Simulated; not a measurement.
## AlCo, a known structure type with other elements, at an estimated volume

```xyz
2
Lattice="2.9027 0.0000 0.0000 0.0000 2.9027 0.0000 0.0000 0.0000 2.9027" Properties=species:S:1:pos:R:3 pbc="T T T"
Al    0.0000    0.0000    0.0000
Co    1.4513    1.4513    1.4513
```

Single point with PBE, no spin polarisation. Cutoff 420 eV, PAW datasets, 12×12×12 Γ-centred k mesh, fermi-dirac filling (width 0.1 eV).

Task: Are the atoms at rest?

Result: The forces vanish by the symmetry of the sites.

Task: Give the Bader charges.

Result: Bader charges in e: Al +1.69, Co -1.69. In the mean Al gives up most and Co takes most.

Task: What does the stress say?

Result: The pressure is -8.3 GPa (compression positive), so with the atoms held at these fractions the cell would first shrink.

Task: Is it stable against the elements?

Result: -0.57 eV an atom against the elements' usual phases (free molecules for gases, crystals otherwise, with no correction for O₂ or N₂), so it is bound against them; other compounds may still compete. Relaxing would lower it.

Task: Metal or insulator?

Result: It is a metal, with about 0.72 states/eV a cell as the mean within 0.25 eV of the Fermi level, mostly Co d (79 %) and Al p (15 %).

Origin: a known structure type with other elements, at an estimated volume, so it need not be a known compound. Caveats: no spin polarisation, so a magnetic state may lie lower.

Run time: the run behind this (2 atoms in its input) took 18 s of wall time on one thread (processor not recorded). The command was `dft run input.yaml --threads 1 --pin off --max-ram 2560MiB --backend cpu --events-out ev --progress --plain --runs-dir out`. The program was a development build.
